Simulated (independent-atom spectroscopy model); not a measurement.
**Sr₂FeSbO₆: ion backscattering**

Material: Sr₂FeSbO₆, density 5.776 g/cm³ (from a DFT-relaxed cell). Simulated ion backscattering from a thin film (Rutherford cross sections with L'Ecuyer screening, mean atomic weights, no energy loss or resonances); ideal resolution, and atoms about as light as the ion give no peak.

Conditions: 2 MeV ⁴He ions, scattering angle 160°.

```
energy (keV)  assignment  relative intensity  kinematic factor  cross section (b/sr)
         742           O                11.9            0.3708                0.0780
        1514          Fe                23.3            0.7569                 0.919
        1675          Sr               100.0            0.8375                  1.97
        1760          Sb                90.0            0.8802                  3.54
```
